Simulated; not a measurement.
Task: Each is relaxed and computed with plane-wave PAW PBEsol. Which alone has a direct gap?
A. LaAlO3, cubic perovskite
B. In2O3, corundum
C. Al2O3, corundum
D. TiO2, C2/m (Pearson symbol mS24)

Result: C, Al2O3, corundum. Al2O3: gap 6.04 eV (direct); In2O3: gap 1.11 eV (indirect); LaAlO3: gap 3.45 eV (indirect); TiO2: gap 2.81 eV (indirect). Not the usual ambient phase: In2O3, corundum; LaAlO3, cubic perovskite; TiO2, C2/m (Pearson symbol mS24). Unstable at this level: LaAlO3, cubic perovskite. All cells were relaxed under the symmetry of their starts (and spin orders); stability against distortions was not tested throughout. Named crystals with no word on spin ran without spin polarisation. Scalar-relativistic: spin–orbit coupling is off unless named, which matters more the heavier the elements.

Potentials: the earlier of the program's two PAW sets. The files were generated under PBE; for other functionals the program regenerates the frozen cores, and for LDA and PBEsol the local potential too.
